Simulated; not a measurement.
SrTiO3 in space group I4/mcm (No. 140; Sr on 4b, O on 4a, Ti on 4c, O on 8h) at seven volumes, HSE06 (plane waves, PAW), shape and atoms relaxed at each. One row is withheld.

```csv
V (Å³/atom),P (GPa),gap on the k-mesh (eV)
10.744,21.81,3.73
11.098,?,?
11.452,6.22,3.50
11.806,0.03,3.39
12.161,-5.35,3.32
12.515,-9.84,3.21
12.869,-13.76,3.14
```

Q: Fit the shown pressures and predict the withheld one.

A: Third-order Birch–Murnaghan: P = (3/2)B₀(x^(7/2) − x^(5/2))[1 + (3/4)(B′ − 4)(x − 1)] with x = (V₀/V)^(2/3). Least squares on the six rows gives V₀ = 11.807 Å³/atom, B₀ = 190.6 GPa, B′ = 4.09. At V = 11.098, x = 1.0421 and P = 13.40 GPa. The run itself gave 13.43 GPa.

Q: Do the same for the gap.

A: A parabola in y = ln(V/V₀) gives E_g = 3.40 + (-3.2)y + (3)y² eV; at y = -0.0619 that is 3.61 eV. The run gave 3.61 eV.

The workflow started from an entry of the Crystallography Open Database (COD), which files this formula under 2 space groups. It is not the phase usual at ambient conditions (space group No. 221). The HSE06 relaxation kept the symmetry of its start; whether a distortion lowers the energy is not shown. The run is not spin-polarised. Scalar-relativistic: spin–orbit coupling is off unless named, which matters more the heavier the elements.

Potentials: the later of the program's two PAW sets.
